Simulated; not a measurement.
ScCuSe2 (P3m1) from a database of computed structures, relaxed with r2SCAN, was run in a plane-wave code under altered settings. All numbers are computed, without spin polarisation but where a row says otherwise.

```
CELL_PARAMETERS angstrom
3.91771 0.00000 0.00000
-1.95885 3.39283 0.00000
0.00000 0.00000 6.29569
ATOMIC_POSITIONS crystal
Sc 0.33333 0.66667 0.01397
Cu 0.66667 0.33333 0.61918
Se 0.66667 0.33333 0.23999
Se 0.00000 0.00000 0.75485
```

The base run's other keys:
```yaml
kpoints:
  mp_grid: { grid: [6, 6, 2] }
hamiltonian:
  xc: hse06
scf:
  occupations: { method: fixed }
  n_extra_bands: 5
```

It takes 25 iterations with 1653 plane waves at 420 eV and 14 k points, and leaves a mean stress of +0.80 GPa. The gap over this mesh is 1.566 eV. It ran on 4 threads of Intel(R) Xeon(R) Processor @ 2.50GHz (Skylake/Cascade Lake) (shared host).

Outcomes, with energy and stress as changes against the base:
```csv
setting,outcome,ΔF (meV/atom),Δ mean stress (GPa),gap on the mesh (eV),iterations,wall time
"PBE hybrid, exx coeff 0.3, omega 0.1 1/Å",converged,–,-0.2,2.133,29,92 s
hamiltonian.xc: r2scan50 (cutoff then 500 eV),converged,–,-0.3,4.130,35,2.3 min
hamiltonian.xc: wpbeh,converged,–,+0.3,1.549,25,98 s
"PBE hybrid, exx coeff -0.2, omega 0.3 1/Å",refused,–,–,–,–,0.06 s
basis.ecutwfc: 900,cut off,–,–,–,24,2.7 min
```
A dash marks a value that wasn't obtained or can't be compared. «Cut off» means the job's short time limit, which needn't be the setting's fault. Stress is positive in compression. The base took 85 s. The base's mesh is coarse for a hybrid, so its own values aren't converged.

- PBE hybrid, exx coeff 0.3, omega 0.1 1/Å. That is 30 % exact exchange, screened with ω = 0.1 1/Å, against HSE06's 25 % screened at 0.208 1/Å. The mean stress moves by -0.2 GPa and the gap on the mesh by +0.567 eV (to 2.133). Totals of different functionals aren't comparable. The program warns that on this mesh the truncation of the exchange isn't bounded, so part of the change can be an error of the mesh.
- hamiltonian.xc: r2scan50. The cutoff follows the functional, from 420 to 500 eV. The mean stress moves by -0.3 GPa and the gap on the mesh by +2.564 eV (to 4.130). It's another functional on the same cell, so totals aren't comparable.
- hamiltonian.xc: wpbeh. The mean stress moves by +0.3 GPa and the gap on the mesh by -0.017 eV (to 1.549). It's another functional on the same cell, so totals aren't comparable.
- PBE hybrid, exx coeff -0.2, omega 0.3 1/Å. The program doesn't start. Error: invalid value for `hamiltonian.xc.exx.coeff`: must be finite and in (0, 1]; got -0.2
- basis.ecutwfc: 900. The run had no result when its short time limit came, after 24 iterations (the base needs 25).

Spin-orbit coupling is left out.

The stress of a hybrid is loosely converged in these runs.

The meshes of the hybrids are coarse, so their gaps aren't converged to the digits shown.
